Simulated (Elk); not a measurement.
# ScF3: near-edge spectrum at the Sc L2,3 edge

```xyz
4
Lattice="4.0125 0.0000 0.0000 0.0000 4.0125 0.0000 0.0000 0.0000 4.0125" Properties=species:S:1:pos:R:3 pbc="T T T"
Sc    0.0000    0.0000    0.0000
F     2.0062    0.0000    0.0000
F     0.0000    2.0062    0.0000
F     0.0000    0.0000    2.0062
```

Atoms are numbered in the order listed.

The cell comes from COD entry 4127282, which wasn't checked; take it as a given geometry.

Computed with DFT, PBE, all-electron APW+lo, Dirac cores, scalar-relativistic bands with second-variational spin-orbit coupling (Elk 11.2.3 with local patches).

Sampling and basis: a Γ-centred 6×6×6 k mesh, Fermi–Dirac smearing of 0.272 eV, R·Kmax = 8 on the mean sphere radius, lmax = 10, no spin polarisation; no run of a second program bears this one out, and levels, gaps and moments can depend on Elk's basis and start; second-variational spin–orbit splittings of p shells run somewhat low.

The Sc 2p shell is put among the bands by a local orbital, and Im ε is summed over dipole transitions between independent particles: no core hole and no many-body shifts, Lorentzian width 0.27 eV, then smoothed by a Gaussian of σ = 0.45 eV. The mean is that of the xx, yy and zz components. Energies count from the threshold (the core level to the lowest empty state), 384 eV on the Kohn–Sham scale; measured edges lie higher. Transitions from the deeper spin–orbit partner start 4.6 eV higher, and overlap the range shown. Heights depend on the basis. Peak positions grow less certain, by 1 to 2 eV, past some 12 eV over an onset, and fine ripples come from the finite k mesh.

(1) Where do the distinct peaks (prominence of 5 units or more within the range shown) of the orientation-averaged spectrum lie (height, with the largest as 100)?

(2) Tabulate the spectrum, scaled to 100 at the maximum of the mean.

## Answers

(1) 1.0 eV (100), 5.5 eV (55).

(2) 
```
E − threshold (eV)  mean
              -1.4     5
              -0.6    18
               0.2    64
               1.0   100
               1.8    74
               2.6    57
               3.4    48
               4.2    44
               5.0    50
               5.8    52
               6.6    36
               7.4    28
               8.2    23
               9.0    15
               9.8     8
              10.6     6
              11.4     6
              12.2     5
              13.0     6
              13.7     7
              14.5     7
              15.3    10
              16.1    12
              16.9    10
              17.7    10
```

The Elk run behind this (4 atoms in its input) took 9.8 min of wall time on one thread (processor not recorded).
